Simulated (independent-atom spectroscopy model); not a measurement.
# X-ray reflectivity of MgO / WO₃ / AlAs / Ga₂O₃ / SrTiO₃

Calculated: specular X-ray reflectivity by Parratt recursion with Névot-Croce roughness and Henke factors; no beam divergence or background; θ is the grazing angle of incidence, not 2θ. Photon energy 10000 eV; layers from the top.

```
 layer  density (g/cm³)  thickness (nm)  roughness of its top (nm)
   MgO             3.32            40.1                       0.37
   WO₃             6.44            22.6                       0.95
  AlAs             3.72             1.8                       0.22
 Ga₂O₃             5.21            50.7                        0.6
SrTiO₃             5.12       substrate                       0.27
```

```
θ (°)  log₁₀ R
 0.06     0.00
 0.07     0.00
 0.08     0.00
 0.09     0.00
  0.1     0.00
 0.11     0.00
 0.12     0.00
 0.13     0.00
 0.14    -0.01
 0.15    -0.01
 0.16    -0.01
 0.17    -0.01
 0.18    -0.01
 0.19    -0.01
  0.2    -0.02
 0.21    -0.03
 0.22    -0.14
 0.23    -0.19
 0.24    -0.12
 0.25    -0.43
 0.26    -0.96
 0.27    -0.52
 0.28    -0.64
 0.29    -1.10
  0.3    -2.20
 0.31    -2.04
 0.32    -1.99
 0.33    -1.74
 0.34    -1.30
 0.35    -1.30
 0.36    -1.65
 0.37    -2.59
 0.38    -2.46
 0.39    -1.82
  0.4    -1.87
 0.41    -2.10
 0.42    -2.27
 0.43    -2.17
 0.44    -2.07
 0.45    -2.45
 0.46    -4.46
 0.47    -2.58
 0.48    -2.12
 0.49    -1.98
  0.5    -2.17
 0.51    -2.84
 0.52    -3.48
 0.53    -2.82
 0.54    -2.60
 0.55    -2.74
 0.56    -3.35
 0.57    -2.87
 0.58    -2.50
 0.59    -2.48
  0.6    -2.69
 0.61    -3.37
 0.62    -3.79
 0.63    -2.80
 0.64    -2.61
 0.65    -2.72
```

The reflectivity stays below one half from 0.25° on. Away from its ends the grid shows 9 minima deeper than 0.02 in log₁₀ R, and log₁₀ R is -2.7 at 0.65°. Above the critical angle this step would barely resolve the fastest fringes.
